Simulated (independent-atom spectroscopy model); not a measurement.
# X-ray reflectivity of MgF₂ / WO₃ / Si

Simulated: specular X-ray reflectivity by Parratt recursion with Névot-Croce roughness and Henke factors; no beam divergence or background; θ is the grazing angle of incidence, not 2θ. Photon energy 8047.8 eV; layers from the top.

```tsv
layer	density (g/cm³)	thickness (nm)	roughness of its top (nm)
MgF₂	2.77	2.6	0.87
WO₃	7.14	20.3	0.37
Si	2.33	substrate	0.49
```

```csv
θ (°),log₁₀ R
0.09,-0.01
0.13,-0.01
0.17,-0.02
0.21,-0.03
0.25,-0.04
0.29,-0.07
0.33,-0.15
0.37,-0.53
0.41,-1.65
0.45,-1.18
0.49,-1.50
0.53,-2.73
0.57,-2.37
0.61,-2.06
0.65,-2.28
0.69,-3.02
0.73,-3.97
0.77,-3.02
0.81,-2.87
0.85,-3.02
0.89,-3.43
0.93,-4.23
0.97,-3.89
1.01,-3.42
1.05,-3.34
1.09,-3.56
1.13,-4.37
1.17,-4.64
1.21,-3.76
1.25,-3.58
1.29,-3.76
1.33,-4.43
1.37,-5.06
1.41,-4.08
1.45,-3.87
1.49,-4.00
1.53,-4.56
1.57,-5.44
1.61,-4.47
1.65,-4.20
1.69,-4.29
1.73,-4.73
1.77,-5.77
1.81,-4.96
1.85,-4.59
1.89,-4.59
1.93,-4.91
1.97,-5.78
2.01,-5.57
2.05,-5.02
```

The reflectivity stays below one half from 0.37° on. Away from its ends the grid shows 9 minima deeper than 0.02 in log₁₀ R, and log₁₀ R is -5.0 at 2.05°.
